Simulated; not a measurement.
Property card for two-dimensional W2CO2

W$_{2}$CO$_{2}$:
```xyz
5
Lattice="2.8798 0.0000 0.0000 -1.4399 2.4940 0.0000 0.0000 0.0000 37.0000" Properties=species:S:1:pos:R:3 pbc="T T F"
O      0.0000     0.0000    15.8735
W      1.4399     0.8313    17.1025
C      0.0000     0.0000    18.5000
W      0.0000     1.6627    19.8975
O      0.0000     0.0000    21.1265
```
The layer is periodic in x and y and isolated along z.

Method: the unnamed program at the PBE level (PAW). Lattice and atoms are relaxed at this level; other levels are named.

Structure:

```
Quantity                                    Result
-------------------------------------  -----------
In-plane lattice                       a = 2.880 Å
Distance between the outermost nuclei       5.25 Å
```

Electronic structure:

```
Item                                                      Result
----------------------------  ----------------------------------
Electronic character                                    metallic
Work function                                            6.94 eV
Gap with spin–orbit coupling  about 0.21 eV on the mesh and path
```

Phonons:

```
Quantity                                           Value
-----------------------------  -------------------------
Highest zone-centre frequency                  780 cm^-1
Dynamical stability at Γ       no clearly imaginary mode
```

Space group P-3m1 (M2XT2 MXene (hcp sites)-type). The layer was typed in or built on a layer type; whether it exists free-standing was not checked. Symmetry was held in the PBE relaxation. No spin polarisation was allowed. No Hubbard U is applied. As this level gives no gap, phonon frequencies hold no LO–TO term and depend on the k-mesh and smearing (Fermi–Dirac, 0.1 eV here). Scalar-relativistic: spin–orbit coupling is off unless named, which matters more the heavier the elements.

Potentials: the later of the program's two PAW sets.
